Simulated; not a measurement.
The relaxed structure here is a generated cell of Hf: the first start was made by placing the elements on the sites of a structure type, and the end was not matched to a known phase here, so it may be hypothetical. Known forms of Hf include space group No. 194.

A relaxed structure of Hf. Space group Pm-3m (No. 221), simple cubic type. These are PBE (plane waves to 420 eV, PAW, scalar-relativistic) values and carry that method's errors.

```cif
data_Hf
_chemical_formula_sum 'Hf1'
_space_group_name_H-M_alt 'P 1'
_space_group_IT_number 1
_cell_length_a 2.91527
_cell_length_b 2.91527
_cell_length_c 2.91527
_cell_angle_alpha 90.000
_cell_angle_beta 90.000
_cell_angle_gamma 90.000
loop_
_space_group_symop_operation_xyz
  'x, y, z'
loop_
_atom_site_label
_atom_site_type_symbol
_atom_site_fract_x
_atom_site_fract_y
_atom_site_fract_z
_atom_site_occupancy
Hf1 Hf 0.00000 0.00000 0.00000 1
```

For Hf, the volume per atom comes out as 24.78 Å³ and the band gap is no gap (metallic). The density of states at the Fermi level is about 2.0 states/eV/atom (0.05 eV Fermi–Dirac broadening, 16×16×16 k-mesh). The shortest distances is Hf–Hf 2.92 Å. The k-mesh is 16×16×16.

Band energies at high-symmetry points (eV from the Fermi level; labels of this space group; no spin-orbit coupling), from −5 eV up to 4.1 eV:

```tsv
point	energies
Γ	-1.41 -1.41
X	-3.14 -0.51 -0.09 3.06 3.06
M	-2.82 -0.63 3.79 3.79
R	-1.26 -1.26 -1.26
```

No spin polarisation in the result.

The run could not lose the symmetry of its start, so the end can be a saddle point.
